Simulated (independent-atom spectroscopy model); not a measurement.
# Microprobe k-ratios of TbZn

Material: TbZn, density 8.214 g/cm³ (from a cell in the Crystallography Open Database). Simulated microprobe data: single-scattering Monte Carlo (8000 tracks, Dirac elastic cross sections, Joy-Luo stopping), k-ratios against notional pure-element standards, absorption on the way out, no fluorescence or Coster-Kronig feeding. H to Be give no line.

Input settings:

```yaml
task: "epma"
elements: ["Tb", "Zn"]
counts: [1, 1]
density: 8.214   # g/cm^3
beam_energy: 20.0   # keV
take_off_angle: 40   # deg
```

Beam 20 keV at normal incidence, take-off angle 40°.

| line | mass share (%) | k-ratio | k / mass fraction | escaping fraction | mean depth (nm) |
| --- | --- | --- | --- | --- | --- |
| Tb Lα | 70.9 | 0.676 | 0.95 | 0.94 | 280 |
| Zn Kα | 29.1 | 0.307 | 1.05 | 0.92 | 250 |

Run: 0.51 s of CPU time on 1 thread of Intel(R) Xeon(R) Processor @ 2.60GHz (shared host), peak memory 0.87 GiB. The time includes the standards where they had not yet been cached.
